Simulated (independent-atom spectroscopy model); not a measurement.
# Photoelectron survey of SmSiRu

Material: SmSiRu, density 7.935 g/cm³ (from a cell in the Crystallography Open Database). Simulated without chemical shifts from Dirac-Slater cross sections, dipole angular factors and TPP-2M paths; analyser transmission is flat. The TPP-2M gap parameter is set to 0, which shortens the paths if the solid is an insulator. At this photon energy non-dipole terms are ignored and TPP-2M is extrapolated. Listed are full shells bound by more than 14 eV, with kinetic energy above 150 eV and area above 1 % of the strongest (a doublet is listed only if both partners pass the cuts on binding and kinetic energy, and then whole if its stronger partner passes 1 %); Auger lines and the 2s levels of N, O and F are left out, and shallow levels are bands in real solids.

Conditions: photon energy 9251.7 eV, 54.7° between source and analyser.

Peaks as binding energy (eV) (assignment, relative intensity): 21.3 (Sm 5p, 2.1), 37.4 (Sm 5s, 1.2), 43.2 (Ru 4p3/2, 1.6), 46.3 (Ru 4p1/2, 0.91), 75.0 (Ru 4s, 1.9), 129.0 (Sm 4d, 6.0), 149.7 (Si 2s, 1.1), 247.4 (Sm 4p3/2, 9.5), 265.6 (Sm 4p1/2, 5.7), 280.0 (Ru 3d5/2, 1.6), 284.2 (Ru 3d3/2, 1.1), 347.2 (Sm 4s, 6.5), 461.5 (Ru 3p3/2, 10.0), 483.3 (Ru 3p1/2, 5.7), 586.1 (Ru 3s, 10.0), 1083.4 (Sm 3d5/2, 16.4), 1110.9 (Sm 3d3/2, 12.2), 1419.8 (Sm 3p3/2, 40.0), 1541.0 (Sm 3p1/2, 23.2), 1723.0 (Sm 3s, 23.5), 1839.0 (Si 1s, 14.9), 2838.0 (Ru 2p3/2, 49.4), 2967.0 (Ru 2p1/2, 28.0), 3224.0 (Ru 2s, 39.9), 6716.0 (Sm 2p3/2, 100.0), 7312.0 (Sm 2p1/2, 48.4), 7737.0 (Sm 2s, 27.0).

Q: How do the shares of the listed intensity compare with the atomic fractions?

A: Sm: 66.0 % of the intensity, 33.3 % of the atoms; Ru: 30.8 % of the intensity, 33.3 % of the atoms; Si: 3.3 % of the intensity, 33.3 % of the atoms. Subshell cross sections and mean free paths differ from peak to peak.
